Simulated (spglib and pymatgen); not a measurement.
NiTe: one structure

NiTe: hexagonal, a = 3.9903 Å, b = 3.9903 Å, c = 5.2936 Å, α = 90.00°, β = 90.00°, γ = 120.00°.

Problem. Compute d for (0 -1 3) and (211) and their interplanar angle.

Solution. d(0 -1 3) = 1.572 Å, d(211) = 1.268 Å, angle between normals 96.9°; both lie in the zone [-2 3 1].

Problem. Give the spacings of the planes (312) and (3 -1 -1) and the angle between them.

Solution. d(312) = 0.901 Å, d(3 -1 -1) = 1.268 Å, angle between normals 46.8°; both lie in the zone [1 9 -6].

Problem. Compute d for (-1 3 3) and (3 -1 0) and their interplanar angle.

Solution. d(-1 3 3) = 1.050 Å, d(3 -1 0) = 1.306 Å, angle between normals 96.6°; both lie in the zone [3 9 -8].

The structure is the DFT-relaxed one (GGA, GGA+U or r2SCAN) of Materials Project entry mp-203. By spglib and pymatgen, symprec 0.01 Å.
